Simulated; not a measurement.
Raman lines of transverse zone-centre modes from LDA (plane waves, PAW):

```csv
ω (cm⁻¹),relative intensity
156,32
177,2.7
183,12
220,100
294,2.4
484,11
511,57
```

Question: Pick the material that matches.
(A) BaTiO3, R3m (Ba on 3a, Ti on 3a, O on 9b)
(B) TiAl, L1₀ or tetragonal B2
(C) LiTaO3, P4mm (Ta on 1b, Li on 1a, O on 1b, O on 2c)
(D) SiO2, rutile

Answer: A, BaTiO3, R3m (Ba on 3a, Ti on 3a, O on 9b)

This is a known low-temperature phase of the composition, computed here at zero pressure and temperature. The LDA relaxation kept the symmetry of its start; whether a distortion lowers the energy is not shown. The run is not spin-polarised. Scalar-relativistic: spin–orbit coupling is off unless named, which matters more the heavier the elements.

Potentials: the earlier of the program's two PAW sets. The files were generated under PBE; for other functionals the program regenerates the frozen cores, and for LDA and PBEsol the local potential too.
